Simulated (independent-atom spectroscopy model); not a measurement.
Angle-resolved photoemission from 0.51 nm SrTiO₃ on SiC

Calculated: angle-resolved photoelectron peak ratio of a uniform film on a substrate, with effective attenuation lengths from TPP-2M inelastic mean free paths (nominal band gaps) corrected for elastic scattering by the single-scattering albedo, Dirac-Hartree-Slater cross sections, magic-angle geometry in the dipole approximation. Angles are from the surface normal. Film SrTiO₃ (5.09 g/cm³) on SiC (3.21 g/cm³), photon energy 1486.7 eV, peaks O 1s (film) and C 1s (substrate).

Attenuation lengths: 1.59 nm for the film peak in the film, 1.93 nm for the substrate peak in the film and 2.32 nm in the substrate.

The ratio is R = R∞·[1 − exp(−d/(L_f cos θ))]/exp(−d/(L_s cos θ)), with L_f and L_s the first two lengths and R∞ = 2.091 the ratio of the bulk signals, which holds the third.

| emission angle (°) | film/substrate ratio |
| --- | --- |
| 0 | 0.748 |
| 10 | 0.761 |
| 20 | 0.802 |
| 30 | 0.879 |
| 40 | 1.01 |
| 45 | 1.11 |
| 50 | 1.24 |
| 55 | 1.42 |
